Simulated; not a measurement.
# Is this TaF₃ stable against decomposition?

Method: DFT PBE, scalar-relativistic, plane waves, PAW. All cells share a 420 eV cutoff and Γ-centred k meshes spaced at most about 0.3 Å⁻¹ (about 0.25 or finer for metals, 2π included). Spin is collinear in cells that carry moments; the others ran without spin or lost their moments.

Formation energies are uncorrected and refer to the elements' standard structures at the same level (F₂ as a molecule).

All energies are static (0 K, no zero-point motion). Weakly bound directions are ill-defined at this level, which has no dispersion term (TaF5 C2/m). Spin–orbit coupling, which can matter for Ta, is left out. Another magnetic order may lie lower.

The competitors are the elements and 2 reference phases of this chemical system (from databases or known types: TaF3, TaF5), relaxed at the same level; other known phases may be missing.

The candidate was reached from: random cell.

```cif
data_structure
_symmetry_space_group_name_H-M 'R-3m:H'
_symmetry_Int_Tables_number 166
_cell_length_a 6.1577
_cell_length_b 6.1577
_cell_length_c 6.4944
_cell_angle_alpha 90.000
_cell_angle_beta 90.000
_cell_angle_gamma 120.000
_cell_volume 213.26
loop_
_atom_site_label
_atom_site_type_symbol
_atom_site_symmetry_multiplicity
_atom_site_Wyckoff_symbol
_atom_site_fract_x
_atom_site_fract_y
_atom_site_fract_z
_atom_site_occupancy
Ta1 Ta 3 b 0.00000 0.00000 0.50000 1
F1 F 9 e 0.66667 0.83333 0.33333 1
```

Q: Where does it stand against these competitors?

A: Not stable. Its formation energy is -2.424 eV/atom. The lowest competing mixture at this composition is this:

| phase | space group | source | share of atoms | ΔE_f (eV/atom) |
| --- | --- | --- | --- | --- |
| Ta | - | element | 0.1000 | -0.0011 |
| TaF5 | C2/m (No. 12) | Materials Project | 0.9000 | -3.235 |

The lowest database cell of Ta (-0.0011) lies slightly below the reference, hence the non-zero entry.

The mixture lies at -2.912 eV/atom, and the candidate lies 0.49 eV/atom above it. The candidate matches no cell in the subsets of the Crystallography Open Database and the Materials Project at hand. The margin is far too high for a likely synthesis. The Crystallography Open Database lists this formula in another space group (No. 221). It carries parallel moments up to 0.9 μB.
